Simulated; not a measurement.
NiC (rock salt, space group No. 225), PBEsol (plane waves, PAW), all energies at zero smearing, with the estimated change up to a 700 eV cutoff added, with one set of potentials and settings (totals compare only within such a set). Cell of 2 atoms (1 Ni, 1 C): -6049.636 eV.

```csv
element,reference phase,E (eV/atom)
Ni,"Fm-3m, 1 atoms in the cell, spin-polarised",-5804.9838
C,"P6_3/mmc, 4 atoms in the cell",-246.6953
```

Formation energy per atom, worked out: (-6049.636 − 1×(-5804.9838) − 1×(-246.6953))/2 = 1.022 eV/atom (99 kJ per mol of atoms), at 0 K, without zero-point energy or fitted corrections.

The start of the workflow was typed in or built on a structure type; neither database checked (COD, Materials Project) lists it. Whether it is the stable phase at ambient conditions was not checked. The cell was relaxed with PBEsol under the symmetry of its start; whether a distortion lowers the energy is not shown. The workflow began spin-polarised and lost its moments. Its formation energy is positive at this level, so at 0 K this phase is unstable against decomposition into Ni and C, and at best metastable. The references are the lowest solids computed at this level, not always the standard phases.

Potentials: the earlier of the program's two PAW sets. The files were generated under PBE; for other functionals the program regenerates the frozen cores, and for LDA and PBEsol the local potential too.
